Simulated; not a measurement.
MgS (rock salt, Fm-3m) under volume change, HSE06 in a plane-wave PAW code, scaled uniformly.

```csv
V (Å³/atom),E − E(relaxed) (meV/atom),P (GPa)
15.940,41.5,9.14
16.465,17.5,5.61
16.991,4.1,2.59
17.516,0.0,0.00
18.041,3.7,-2.23
18.567,14.3,-4.15
19.092,30.6,-5.80
```

Problem. What does a third-order Birch–Murnaghan fit give for V₀, B₀ and B′?

Solution. V₀ = 17.52 Å³/atom, B₀ = 80.1 GPa, B′ = 4.0.

Symmetry was held in the HSE06 relaxation. Before it, a PBEsol relaxation from a tenorite-type starting structure had shrunk the volume by 30 % and ended in rock salt.

Potentials: the later of the program's two PAW sets.
